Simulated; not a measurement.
GaN (rock salt, Fm-3m), the unnamed program at the PBEsol level (PAW): ε∞ = 8.21, cell volume 18.79 Å³. Infrared-active transverse modes:

```tsv
ω_TO (cm⁻¹)	oscillator strength S_xx (e²/amu)
247.7	1.095
```

Compute the static dielectric constant.

Each mode adds (4.921e7/V) S/ω²: 46.72. So ε0 = 54.9.

What LO frequency does the Lyddane–Sachs–Teller relation give?

ω_LO = ω_TO √(ε0/ε∞) = 641 cm⁻¹.

This is a known high-pressure phase of the composition, computed here at zero pressure and temperature. Symmetry was held in the PBEsol relaxation; phonons on a q-mesh show no instability. Spin–orbit coupling is left out wherever it is not named.

Potentials: the earlier of the program's two PAW sets. The files were generated under PBE; for other functionals the program regenerates the frozen cores, and for LDA and PBEsol the local potential too.
